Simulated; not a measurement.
Crystals of one space group, with the same sites and like axis ratios (P4/nmm), relaxed and computed with an electronic-structure code at the PBEsol level (PAW).

```csv
crystal,a (Å),V (Å³/atom),ΔH_f (eV/atom),B₀ by P(V) fit (GPa)
ScSiO,3.232,12.97,-1.95,135
YSiO,(withheld),(withheld),(withheld),(withheld)
YGeO,3.433,15.64,-2.04,115
LaSiO,3.486,17.33,-2.01,112
```

Task: Some entries are withheld; supply them.

Result: 
- YSiO, a (Å): 3.349
- YSiO, V (Å³/atom): 14.89
- YSiO, ΔH_f (eV/atom): -2.09
- YSiO, B₀ by P(V) fit (GPa): 131

Typed or built starts, not in the databases checked: ScSiO, P4/nmm (Sc on 2c, Si on 2a, O on 2c); YSiO, P4/nmm (Y on 2c, Si on 2a, O on 2c); YGeO, P4/nmm (Y on 2c, Ge on 2a, O on 2c); LaSiO, P4/nmm (La on 2c, Si on 2a, O on 2c). All cells were relaxed under the symmetry of their starts (and spin orders); stability against distortions was not tested throughout. Named crystals with no word on spin ran without spin polarisation. Spin–orbit coupling is left out wherever it is not named.

Potentials: the earlier of the program's two PAW sets. The files were generated under PBE; for other functionals the program regenerates the frozen cores, and for LDA and PBEsol the local potential too.

Formation energies count from the lowest solids of the elements computed at the same level, not from gases.
